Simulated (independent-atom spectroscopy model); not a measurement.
Line intensities are computed for a thin foil, without absorption or detector efficiency. Only a fixed set of main lines is modelled (Kα, Kβ; from Sc Lℓ, Lη, Lα, Lβ1-4,6,15, Lγ1-3; from Gd Mα and Mβ, which are rough), and Siegbahn partners within 80 eV are merged at their weighted mean. Lines under 0.5 % are left out. Conditions: 120 keV beam, spectrum up to 10 keV.

Q: Which composition gives this spectrum?

```csv
energy (keV),relative intensity
0.556,8.6
0.568,2.5
0.637,64.4
0.648,19.9
0.720,3.9
1.522,81.1
1.570,20.9
3.188,3.8
3.437,1.2
3.604,100.0
3.844,43.6
3.915,16.7
3.980,0.78
4.101,12.6
4.349,5.6
4.600,3.4
5.895,94.3
6.490,12.6
6.545,2.0
7.411,44.5
8.313,3.6
8.402,18.5
8.537,4.8
8.757,7.6
9.780,3.3
```

In this model the signal per atom, relative to the largest, is 0.582 for the peak at 5.895, 1.00 for the peak at 1.522, 0.617 for the peak at 3.604.

A. YbMn₂Sb₂
B. Yb₂Mn₂Sb
C. Yb₂Mn₂Sb₃
D. Yb₂Mn₃Sb

A: A. Assignments: 0.556 Mn Lℓ, 0.568 Mn Lη, 0.637 Mn Lα1,2, 0.648 Mn Lβ1, 0.720 Mn Lβ3,4, 1.522 Yb Mα1,2, 1.570 Yb Mβ, 3.188 Sb Lℓ, 3.437 Sb Lη, 3.604 Sb Lα1,2, 3.844 Sb Lβ1, 3.915 Sb Lβ3,4, 3.980 Sb Lβ6, 4.101 Sb Lβ2,15, 4.349 Sb Lγ1, 4.600 Sb Lγ2,3, 5.895 Mn Kα1,2, 6.490 Mn Kβ1,3, 6.545 Yb Lℓ, 7.411 Yb Lα1,2, 8.313 Yb Lβ4, 8.402 Yb Lβ1, 8.537 Yb Lβ3, 8.757 Yb Lβ2,15, 9.780 Yb Lγ1. Intensity over signal per atom gives Mn 94.3/0.582 ≈ 160, Yb 81.1/1.00 ≈ 81, Sb 100.0/0.617 ≈ 160, in the ratio 2 : 1 : 2.
